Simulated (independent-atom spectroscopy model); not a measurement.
Simulated microprobe data: single-scattering Monte Carlo (8000 tracks, Dirac elastic cross sections, Joy-Luo stopping), k-ratios against notional pure-element standards, absorption on the way out, no fluorescence or Coster-Kronig feeding. H to Be give no line.

Problem. At 15 keV and take-off angle 40° a compound of density 5.006 g/cm³ gives the k-ratios La Lα 0.370, Al Kα 0.0806, Ge Lα 0.266. It holds only these elements. What is its simplest formula?

Solution. The composition follows by iterating the matrix correction: LaAl₂Ge₂, with mass fractions La 41.1 %, Al 16.0 %, Ge 42.9 %. The matrix corrections, mass fraction over k-ratio, are La 1.11, Al 1.98, Ge 1.61; the escaping fractions of the generated X-rays are La 0.94, Al 0.38, Ge 0.43.

Run: 0.84 s of CPU time on 1 thread of Intel(R) Xeon(R) Processor @ 2.60GHz (shared host), peak memory 0.87 GiB. The time includes the standards where they had not yet been cached.
